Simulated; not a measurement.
One site varied: zinc blende compounds of As

Candidates compared on computed values. All rows share the structure (zinc blende) and keep As fixed, while the element on the remaining site is varied. Ratios to the reference expose how stiffness follows bond length.

The reference row is GaAs.

Levels of theory: bond length, volume per atom: LDA, relaxed cell; bulk modulus, shear modulus: LDA, elastic tensor, Hill average; gap: LDA.

Working rules: ln(d/d_ref), a natural logarithm; ln(K/K_ref), a natural logarithm; relative value = row/reference.

| crystal | shortest bond (Å) | V (Å³/atom) | K (GPa) | G (GPa) | gap (eV) | ln(d/d_ref) | ln(K/K_ref) | K (relative) |
|---|---|---|---|---|---|---|---|---|
| BAs (zinc blende) | 2.049 | 13.25 | 147 | 134 | 1.10 | −0.169 | 0.681 | 1.98 |
| AlAs (zinc blende) | 2.437 | 22.30 | 75.6 | 41.3 | 1.32 | 0.005 | 0.016 | 1.02 |
| GaAs (zinc blende), reference | 2.426 | 21.98 | 74.4 | 46.0 | 0.49 | 0.000 | 0.000 | 1.00 |
| InAs (zinc blende) | 2.609 | 27.35 | 60.1 | 28.3 | 0.00 | 0.073 | −0.213 | 0.81 |

Runs started from generated or typed cells of the structure named: BAs; AlAs; GaAs; InAs. No gap (0.00) means none at this level, which can close a small real gap. Spin–orbit coupling is left out unless named; in separate runs it moves the gap by BAs −0.07 eV (r²SCAN), AlAs −0.10 eV (r²SCAN), GaAs −0.10 eV (r²SCAN).

The steps for InAs:

ln(d/d_ref): ln(2.609/2.426) = 0.073; ln(K/K_ref): ln(60.1/74.4) = −0.213; relative bulk modulus: 60.1/74.4 = 0.81.

By relative bulk modulus (highest first): BAs (1.98 ± 0.20), AlAs (1.02 ± 0.10) ≈ GaAs (1.00 ± 0.10), InAs (0.81 ± 0.081). The ± follows from allowances picked for this note (bulk modulus 10 %), carried to first order and added in quadrature, each row's own inputs moving alone; ≈ joins neighbours closer than their two ± added in quadrature.

Members need not be the stable phase of their formula. Rows are a sample of the computed members of this series, without regard to agreement with measurement. Limits of the draw: no layered crystals, gaps over 0.2 eV where gaps are compared; for moduli and speeds, an anisotropy index under 2.5, no layered crystals. As a rule kept out of such tables: 4f compounds, open-shell compounds run without a Hubbard term, cells found unstable in the tests at hand, cells close to a higher symmetry, and runs set to a pressure or over 12 % in volume from the crystal's fullest run.
